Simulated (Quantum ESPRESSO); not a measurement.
Field gradients of MgH2 from a PBE PAW density (pw.x of a modified build of Quantum ESPRESSO, JTH datasets) with the all-electron reconstruction of Petrilli and co-workers, 30 Ha, k-mesh 5×5×5 through Γ:

```xyz
12
Lattice="4.7892 0.0000 0.0000 0.0000 4.7892 0.0000 0.0000 0.0000 4.7892" Properties=species:S:1:pos:R:3 pbc="T T T"
Mg     2.3946     2.3946     0.0000
Mg     0.0000     2.3946     2.3946
Mg     0.0000     0.0000     0.0000
Mg     2.3946     0.0000     2.3946
H      0.7474     4.0418     1.6472
H      4.0418     0.7474     3.1420
H      1.6472     0.7474     4.0418
H      3.1420     4.0418     0.7474
H      3.1420     3.1420     3.1420
H      1.6472     1.6472     1.6472
H      4.0418     1.6472     0.7474
H      0.7474     3.1420     4.0418
```
The geometry is a computed Materials Project entry, not a measured one. It is MgH2 in Pa-3; whether this form has been observed was not checked. Stability against distortions was not tested.

Vzz is the sum of three terms, each taken along its main axis: the smooth valence density, the ions (nucleus and frozen core) with the augmentation charges of all other spheres, and the all-electron minus smooth density in the atom's own sphere. The split hangs on the datasets.  Cores are frozen. Against all-electron runs on small test molecules, this scheme's |Vzz| missed by −3 to +1 % on H. Mg had no test against all-electron runs.

```csv
site,smooth valence density,ions and other spheres,own sphere,Vzz (a.u.)
"Mg (atoms 1, 2, 3, 4)",0.028,-0.019,[?],[?]
"H (atoms 5, 6, 7, 8, 9, 10, …)",0.098,-0.149,[?],[?]
```

Q: Complete the blanks.

A: 
- Mg (atoms 1, 2, 3, 4), own sphere: 0.087
- Mg (atoms 1, 2, 3, 4), Vzz (a.u.): 0.096
- H (atoms 5, 6, 7, 8, 9, 10, …), own sphere: 0.000
- H (atoms 5, 6, 7, 8, 9, 10, …), Vzz (a.u.): -0.051
